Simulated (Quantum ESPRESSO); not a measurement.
Field gradients of K2NaYF6 from PBE PAW (JTH datasets; density from pw.x of a modified build of Quantum ESPRESSO, gradients reconstructed from it by a script), 30 Ha, k-mesh 5×5×5 through Γ:

```
CELL_PARAMETERS angstrom
      0.00000     4.45829     4.45829
      4.45829     0.00000     4.45829
      4.45829     4.45829     0.00000
ATOMIC_POSITIONS crystal
  K  0.75000 0.75000 0.75000
  K  0.25000 0.25000 0.25000
  Na 0.50000 0.50000 0.50000
  Y  0.00000 0.00000 0.00000
  F  0.75560 0.24440 0.24440
  F  0.24440 0.75560 0.75560
  F  0.24440 0.75560 0.24440
  F  0.75560 0.24440 0.75560
  F  0.24440 0.24440 0.75560
  F  0.75560 0.75560 0.24440
```
The cell comes from the Materials Project (a computed structure). It is K2NaYF6 in Fm-3m; whether this form has been observed was not checked. Stability against distortions was not tested. Forces on the atoms reach 0.17 eV/Å at this level. The run has no spin polarisation.

Vzz is the sum of three terms, each taken along its main axis: the smooth valence density, the ions (nucleus and frozen core) with the augmentation charges of all other spheres, and the all-electron minus smooth density in the atom's own sphere. The split hangs on the datasets.  Cores are frozen. Against all-electron runs on small test molecules, this scheme's |Vzz| missed by −6 to +4 % (−29 % in KF) on F.

```json
[
 {"site": "F (atoms 5, 6, 7, 8, 9, 10)", "smooth valence density": "-0.372", "ions and other spheres": "0.393", "own sphere": "___", "Vzz (a.u.)": "___"}
]
```

Q: Complete the blanks.

A: 
- F (atoms 5, 6, 7, 8, 9, 10), own sphere: 0.023
- F (atoms 5, 6, 7, 8, 9, 10), Vzz (a.u.): 0.043
